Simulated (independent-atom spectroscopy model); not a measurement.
**X-ray reflectivity of V / Ni / Zr / Si**

Model calculation of the specular X-ray reflectivity by Parratt recursion with Névot-Croce roughness and Henke factors; no beam divergence or background; θ is the grazing angle of incidence, not 2θ. Photon energy 17479.3 eV; layers from the top.

```
layer  density (g/cm³)  thickness (nm)  roughness of its top (nm)
    V             5.77            35.4                       0.67
   Ni             8.05            16.3                       0.48
   Zr             5.54            49.9                       0.12
   Si             2.33       substrate                       0.11
```

(θ (°), log₁₀ R): (0.060, -0.01), (0.070, -0.01), (0.080, -0.01), (0.090, -0.01), (0.100, -0.02), (0.110, -0.02), (0.120, -0.03), (0.130, -0.03), (0.140, -0.05), (0.150, -0.08), (0.160, -1.19), (0.170, -0.23), (0.180, -1.07), (0.190, -0.40), (0.200, -0.85), (0.210, -1.79), (0.220, -1.51), (0.230, -1.48), (0.240, -1.39), (0.250, -1.75), (0.260, -2.01), (0.270, -1.55), (0.280, -1.58), (0.290, -3.28), (0.300, -2.74), (0.310, -2.15), (0.320, -3.16), (0.330, -2.05), (0.340, -2.35), (0.350, -2.67), (0.360, -2.47), (0.370, -2.33), (0.380, -2.28), (0.390, -3.13), (0.400, -2.94), (0.410, -3.24), (0.420, -2.96), (0.430, -3.36), (0.440, -2.61), (0.450, -3.27), (0.460, -3.71), (0.470, -2.89), (0.480, -2.76), (0.490, -3.09), (0.500, -3.53), (0.510, -3.33), (0.520, -3.54), (0.530, -3.58), (0.540, -5.01), (0.550, -3.15), (0.560, -3.53), (0.570, -4.87), (0.580, -3.75), (0.590, -3.06), (0.600, -3.57), (0.610, -3.99), (0.620, -3.99), (0.630, -3.51), (0.640, -4.59), (0.650, -4.29)

The reflectivity stays below one half from 0.18° on. Away from its ends the grid shows 16 minima deeper than 0.02 in log₁₀ R, and log₁₀ R is -4.3 at 0.65°. Above the critical angle this step would barely resolve the fastest fringes.
